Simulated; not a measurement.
FeCo:
```
FeCo
1.0
    2.83842     0.00000     0.00000
    0.00000     2.83842     0.00000
    0.00000     0.00000     2.83842
Fe Co
1 1
Direct
  0.00000   0.00000   0.00000
  0.50000   0.50000   0.50000
```
Starting moments (μB, in the order of the atoms Fe Co): 3.1 1.9.

Relaxed with r²SCAN.

Question: Which orbitals make up the states near the Fermi level in DFT-r²SCAN with PAW potentials?

Answer: Within 0.5 eV of the Fermi level: Fe 3d 56 %, Co 3d 22 %, Fe 4s 7 %, Co 4s 6 %, outside the projected shells 8 %. Projections are on Löwdin-orthogonalised atomic valence shells; empty p or d shells of many metals are not among them.

Question: Tabulate the density of states.

Answer: States/eV per cell of 2 atoms, in 0.25 eV bins, energy from the Fermi level.

| E (eV) | total | Co 3d | Fe 3d | Fe 4s |
|---|---|---|---|---|
| -7.85 | 0.23 | 0.00 | 0.01 | 0.10 |
| -7.60 | 0.25 | 0.01 | 0.01 | 0.11 |
| -7.35 | 0.28 | 0.01 | 0.01 | 0.12 |
| -7.10 | 0.32 | 0.02 | 0.02 | 0.13 |
| -6.85 | 0.37 | 0.03 | 0.04 | 0.15 |
| -6.60 | 0.46 | 0.05 | 0.07 | 0.16 |
| -6.35 | 1.00 | 0.21 | 0.36 | 0.18 |
| -6.10 | 1.51 | 0.43 | 0.63 | 0.21 |
| -5.85 | 2.07 | 0.67 | 0.96 | 0.20 |
| -5.60 | 2.22 | 0.74 | 1.08 | 0.18 |
| -5.35 | 1.41 | 0.50 | 0.64 | 0.13 |
| -5.10 | 2.27 | 0.72 | 1.29 | 0.12 |
| -4.85 | 3.17 | 1.13 | 1.76 | 0.14 |
| -4.60 | 2.67 | 1.04 | 1.33 | 0.14 |
| -4.35 | 3.09 | 1.14 | 1.57 | 0.17 |
| -4.10 | 3.65 | 1.50 | 1.73 | 0.16 |
| -3.85 | 1.97 | 0.78 | 0.87 | 0.11 |
| -3.60 | 2.13 | 0.74 | 1.13 | 0.09 |
| -3.35 | 2.34 | 1.08 | 1.05 | 0.05 |
| -3.10 | 3.86 | 2.31 | 1.41 | 0.02 |
| -2.85 | 7.51 | 4.59 | 2.75 | 0.03 |
| -2.60 | 4.10 | 2.52 | 1.35 | 0.04 |
| -2.35 | 4.00 | 2.15 | 1.55 | 0.05 |
| -2.10 | 4.10 | 2.08 | 1.64 | 0.07 |
| -1.85 | 4.46 | 2.43 | 1.55 | 0.11 |
| -1.60 | 3.40 | 2.06 | 0.92 | 0.09 |
| -1.35 | 1.49 | 0.92 | 0.31 | 0.05 |
| -1.10 | 0.85 | 0.51 | 0.14 | 0.05 |
| -0.85 | 0.68 | 0.45 | 0.10 | 0.05 |
| -0.60 | 0.30 | 0.08 | 0.07 | 0.06 |
| -0.35 | 0.35 | 0.08 | 0.10 | 0.06 |
| -0.10 | 0.50 | 0.11 | 0.21 | 0.06 |
| 0.15 | 1.00 | 0.22 | 0.57 | 0.06 |
| 0.40 | 1.81 | 0.39 | 1.19 | 0.07 |
| 0.65 | 1.94 | 0.56 | 1.16 | 0.06 |
| 0.90 | 2.39 | 0.88 | 1.29 | 0.06 |
| 1.15 | 3.04 | 1.31 | 1.50 | 0.06 |
| 1.40 | 4.06 | 2.17 | 1.66 | 0.06 |
| 1.65 | 3.49 | 1.22 | 2.02 | 0.06 |
| 1.90 | 2.42 | 0.77 | 1.33 | 0.06 |
| 2.15 | 0.67 | 0.14 | 0.28 | 0.05 |
| 2.40 | 0.49 | 0.09 | 0.16 | 0.05 |
| 2.65 | 0.73 | 0.08 | 0.33 | 0.11 |
| 2.90 | 0.66 | 0.08 | 0.24 | 0.10 |
| 3.15 | 0.58 | 0.07 | 0.18 | 0.09 |
| 3.40 | 0.53 | 0.07 | 0.14 | 0.08 |
| 3.65 | 0.49 | 0.06 | 0.11 | 0.07 |
| 3.90 | 0.45 | 0.05 | 0.09 | 0.06 |
| 4.15 | 0.42 | 0.04 | 0.08 | 0.06 |
| 4.40 | 0.38 | 0.04 | 0.06 | 0.05 |
| 4.65 | 0.35 | 0.03 | 0.05 | 0.04 |

Space group Pm-3m (CsCl type). Symmetry was held in the r²SCAN relaxation. Spin order of the final state: ferromagnetic, chosen from 5 collinear starts compared on coarse meshes (ties went to the first, and starts can fall back to one state), not a proven ground state. Textbook magnetic order: ferromagnetic. Other orbital occupations within this spin state were not tried. For itinerant 3d metals, meta-GGAs of the SCAN family and hybrids are commonly reported to give too large moments.

Potentials: the later of the program's two PAW sets.
